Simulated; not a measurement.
Given:

LiCl (rock salt, Fm-3m), a = b = c = 5.1503 Å, α = β = γ = 90.00°; the cell used has 2 atoms.

This is the PBE-relaxed structure.

Q: All from PBE in a plane-wave PAW code, unless another level is named. Give the Born charges (a third of the trace).

A: Li +1.19, Cl -1.19 e.

Q: Next, the Bader charges?

A: Li +0.90, Cl -0.90 e.

Q: Give the static dielectric constant ε0 (ions relaxed, cell fixed).

A: 15.5.

Q: And the electronic dielectric constant ε∞ (DFPT)?

A: 2.94.

Symmetry was held in the PBE relaxation; phonons on a q-mesh show no instability.

Potentials: the later of the program's two PAW sets.
